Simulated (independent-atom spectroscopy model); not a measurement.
X-ray fluorescence of PaC₂

Material: PaC₂, density 10.604 g/cm³ (from a DFT-relaxed cell). Calculated with the Sherman equation for a thick sample under monochromatic light: primary fluorescence only, ideal detector. Only a fixed set of main lines is modelled (Kα, Kβ; from Sc Lℓ, Lη, Lα, Lβ1-4,6,15, Lγ1-3; from Gd Mα and Mβ, which are rough), and Siegbahn partners within 80 eV are merged at their weighted mean. Lines under 1 keV or 0.3 % are left out.

Input settings:

```yaml
task: "xrf"
elements: ["Pa", "C"]
counts: [1, 2]
density: 10.604   # g/cm^3
photon_energy: 15.0   # keV
incidence_angle: 45   # deg
take_off_angle: 45   # deg
```

Conditions: 15 keV photons, incidence 45°, take-off 45° from the surface.

```
energy (keV)  assignment  relative intensity  depth (μm)
       3.086    Pa Mα1,2               100.0        0.94
       3.240       Pa Mβ                75.9         1.0
```

The depth is the 1/e sampling depth of each line in this geometry.

No peak is listed for C: its lines are not excited, lie outside the range or fall under the cut.
